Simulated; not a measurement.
CaO:
```
CELL_PARAMETERS angstrom
      0.00000     2.38337     2.38337
      2.38337     0.00000     2.38337
      2.38337     2.38337     0.00000
ATOMIC_POSITIONS crystal
  Ca 0.00000 0.00000 0.00000
  O  0.50000 0.50000 0.50000
```

Relaxed with PBEsol. Special points in fractions of this cell's reciprocal vectors: Γ (0.000, 0.000, 0.000); X (0.500, 0.000, 0.500); U (0.625, 0.250, 0.625); K (0.375, 0.375, 0.750); L (0.500, 0.500, 0.500); W (0.500, 0.250, 0.750).

Question: List the band energies nearest the valence-band maximum at these points for plane-wave PAW PBEsol.

Answer: In eV from the valence-band maximum; about four levels below and three above (degenerate sets whole), none deeper than 8.9 eV; points with the same levels are listed once.

| k | below | above |
|---|---|---|
| Γ | 0.00 0.00 0.00 | 4.78 6.27 6.27 6.27 |
| X | -1.31 -0.37 -0.37 | 3.54 8.24 9.08 |
| U | -1.38 -1.22 -0.81 | 5.11 8.10 8.77 |
| L | -2.74 -1.26 -1.26 | 7.14 8.52 8.52 |
| W | -1.34 -1.08 -1.08 | 6.34 6.34 8.59 |

Space group Fm-3m (rock salt). The cell was relaxed with PBEsol under the symmetry of its start. The volume moved by -56 % from the start of the relaxation.

Potentials: the earlier of the program's two PAW sets. The files were generated under PBE; for other functionals the program regenerates the frozen cores, and for LDA and PBEsol the local potential too.
